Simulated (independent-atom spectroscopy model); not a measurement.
# X-ray reflectivity of B₄C / SiC

Simulated: specular X-ray reflectivity by Parratt recursion with Névot-Croce roughness and Henke factors; no beam divergence or background; θ is the grazing angle of incidence, not 2θ. Photon energy 8047.8 eV; layers from the top.

```tsv
layer	density (g/cm³)	thickness (nm)	roughness of its top (nm)
B₄C	2.23	29.8	0.53
SiC	3.21	substrate	0.56
```

```
θ (°)  log₁₀ R
 0.08     0.00
 0.11     0.00
 0.14     0.00
 0.17     0.00
  0.2     0.00
 0.23    -0.05
 0.26    -0.12
 0.29    -1.37
 0.32    -2.01
 0.35    -1.48
 0.38    -1.70
 0.41    -2.53
 0.44    -2.85
 0.47    -2.24
  0.5    -2.27
 0.53    -2.73
 0.56    -3.74
 0.59    -2.98
 0.62    -2.73
 0.65    -2.90
 0.68    -3.53
 0.71    -3.93
 0.74    -3.29
 0.77    -3.17
  0.8    -3.43
 0.83    -4.18
 0.86    -4.09
 0.89    -3.60
 0.92    -3.57
 0.95    -3.90
 0.98    -4.70
 1.01    -4.29
 1.04    -3.91
 1.07    -3.93
  1.1    -4.32
 1.13    -5.09
 1.16    -4.52
 1.19    -4.21
 1.22    -4.28
 1.25    -4.72
```

The reflectivity stays below one half from 0.29° on. Away from its ends the grid shows 7 minima deeper than 0.02 in log₁₀ R, and log₁₀ R is -4.7 at 1.25°.
